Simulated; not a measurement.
ZrGe2P4:
```
CELL_PARAMETERS angstrom
      3.71232     0.00000     0.00000
     -1.85616     3.21496     0.00000
      0.00000     0.00000    46.00000
ATOMIC_POSITIONS crystal
  P  0.33333 0.66667 0.39448
  Ge 0.66667 0.33333 0.41684
  P  0.66667 0.33333 0.46712
  Zr 0.00000 0.00000 0.50000
  P  0.33333 0.66667 0.53288
  Ge 0.33333 0.66667 0.58316
  P  0.66667 0.33333 0.60552
```
Free-standing layer in the xy plane with vacuum along z and no interaction between images.

Relaxed with PBE. Special points in fractions of this cell's reciprocal vectors: Γ (0.000, 0.000, 0.000); M (0.500, 0.000, 0.000); K (0.333, 0.333, 0.000).

Task: List the band energies nearest the Fermi level at these points for plane-wave PAW PBE with spin–orbit coupling.

Result: In eV from the Fermi level; about four levels below and three above (degenerate sets whole), none deeper than 8.9 eV; points with the same levels are listed once.

| k | below | above |
|---|---|---|
| Γ | -1.27 -1.27 -1.23 -1.23 | 0.38 0.38 0.69 0.69 |
| M | -0.35 -0.35 -0.29 -0.29 | 0.98 0.98 1.28 1.28 |
| K | -1.70 -1.70 -1.57 -1.57 | 1.35 1.35 1.40 1.40 |

Space group P-3m1 (MA2Z4 (octahedral core, outer Z over the far inner Z)-type). The layer was typed in or built on a layer type; whether it exists free-standing was not checked. The cell was relaxed with PBE under the symmetry of its start; whether a distortion lowers the energy is not shown. No spin polarisation was allowed.

Potentials: the later of the program's two PAW sets.
